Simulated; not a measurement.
ZrSiO4:
```
CELL_PARAMETERS angstrom
     -3.31180     3.31180     2.99425
      3.31180    -3.31180     2.99425
      3.31180     3.31180    -2.99425
ATOMIC_POSITIONS crystal
  Zr 0.00000 0.00000 0.00000
  Zr 0.75000 0.25000 0.50000
  Si 0.50000 0.50000 0.00000
  Si 0.25000 0.75000 0.50000
  O  0.13689 0.32093 0.81597
  O  0.07093 0.75496 0.68403
  O  0.50496 0.32093 0.18403
  O  0.07093 0.38689 0.31597
  O  0.61311 0.92907 0.68403
  O  0.67907 0.86311 0.18403
  O  0.24504 0.92907 0.31597
  O  0.67907 0.49504 0.81597
```

Relaxed with r²SCAN. Special points in fractions of this cell's reciprocal vectors: Γ (0.000, 0.000, 0.000); X (0.000, 0.000, 0.500); M (-0.500, 0.500, 0.500); Z (0.454, 0.454, -0.454); Z0 (-0.454, 0.546, 0.454); P (0.250, 0.250, 0.250); N (0.000, 0.500, 0.000).

Problem. List the band energies nearest the valence-band maximum at these points for DFT-r²SCAN with PAW potentials.

Solution. In eV from the valence-band maximum; about four levels below and three above (degenerate sets whole), none deeper than 8.9 eV; points with the same levels are listed once.

| k | below | above |
|---|---|---|
| Γ | -0.58 -0.56 -0.56 0.00 | 5.46 5.82 5.93 5.93 |
| X | -0.95 -0.95 -0.62 -0.62 | 5.29 5.29 6.28 6.28 |
| M | -1.13 -1.13 -0.78 -0.78 | 5.96 5.96 6.35 6.35 |
| Z | -1.05 -1.05 -0.74 -0.74 | 5.87 6.04 6.33 6.33 |
| P | -1.10 -1.10 -0.50 -0.50 | 5.27 5.27 6.48 6.48 |
| N | -0.95 -0.85 -0.26 -0.17 | 5.42 5.63 6.33 |

Space group I4_1/amd. Symmetry was held in the r²SCAN relaxation. The run is not spin-polarised. Spin–orbit coupling is left out wherever it is not named.

Potentials: the later of the program's two PAW sets.
